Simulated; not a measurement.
Here is the system:

KTaF₆:
```
CELL_PARAMETERS angstrom
      5.15031     0.00000     0.00000
      0.00000     5.15031     0.00000
      0.00000     0.00000     9.27968
ATOMIC_POSITIONS crystal
  K  0.00000 0.00000 0.00000
  K  0.00000 0.00000 0.50000
  Ta 0.50000 0.50000 0.25000
  Ta 0.50000 0.50000 0.75000
  F  0.23844 0.23844 0.25000
  F  0.23844 0.76156 0.75000
  F  0.76156 0.76156 0.25000
  F  0.76156 0.23844 0.75000
  F  0.31505 0.68510 0.10708
  F  0.68510 0.68495 0.89292
  F  0.68495 0.31490 0.10708
  F  0.31490 0.31505 0.89292
  F  0.68495 0.68510 0.60708
  F  0.31490 0.68495 0.39292
  F  0.31505 0.31490 0.60708
  F  0.68510 0.31505 0.39292
```

This is the LDA-relaxed structure.

Question: All from the unnamed program at the LDA level (PAW), unless another level is named. Predict the Born charges (a third of the trace).

Answer: K +1.33, Ta +4.95, F -1.05 to -1.03 e.

Question: Next, the electronic dielectric constant ε∞ (DFPT)?

Answer: 2.17 (xx = yy), 2.20 (zz).

Space group P-4c2, very nearly P4_2/mcm. The first step of the workflow began from a Materials Project structure, measured or hypothetical; the Crystallography Open Database copy checked does not list it. Its standing as an ambient phase is unchecked. The LDA relaxation kept the symmetry of its start; phonons on a q-mesh show weakly imaginary modes. No spin polarisation was allowed. Scalar-relativistic: spin–orbit coupling is off unless named, which matters more the heavier the elements.

Potentials: the later of the program's two PAW sets.
